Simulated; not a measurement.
**Two-dimensional VGe$_{2}$P$_{4}$, first-principles data**

VGe2P4:
```xyz
7
Lattice="3.5697 0.0000 0.0000 -1.7849 3.0915 0.0000 0.0000 0.0000 45.0000" Properties=species:S:1:pos:R:3 pbc="T T F"
P      0.0000     2.0610    17.7475
Ge     1.7849     1.0305    18.8353
P      1.7849     1.0305    21.1779
V      0.0000     0.0000    22.5000
P      1.7849     1.0305    23.8221
Ge     1.7849     1.0305    26.1647
P      0.0000     2.0610    27.2525
```
The run is spin-polarised; directions of the spins, atom by atom: 0 0 0 ↑ 0 0 0.
The layer is periodic in x and y and isolated along z.

Method: the unnamed program at the PBE level (PAW). Lattice and atoms are relaxed at this level; other levels are named.

### Structure

| Item | Value |
|---|---|
| In-plane lattice | a = 3.570 Å |
| Distance between the outermost nuclei | 9.51 Å |

### Electronic structure

| Quantity | Result |
|---|---|
| Electronic character | metallic |
| Work function | 5.34 eV |

### Magnetism

| Quantity | Result |
|---|---|
| Magnetic order | ferromagnetic |
| Net moment | 0.14 μB per atom |

Space group P-6m2 (MA2Z4 (prismatic core, outer Z over the empty site)-type). The layer was typed in or built on a layer type; whether it exists free-standing was not checked. The cell was relaxed with PBE under the symmetry of its start; whether a distortion lowers the energy is not shown. Spin order of the final state: ferromagnetic, chosen from 2 collinear starts compared on coarse meshes (ties went to the first, and starts can fall back to one state), not a proven ground state.

Potentials: the later of the program's two PAW sets.
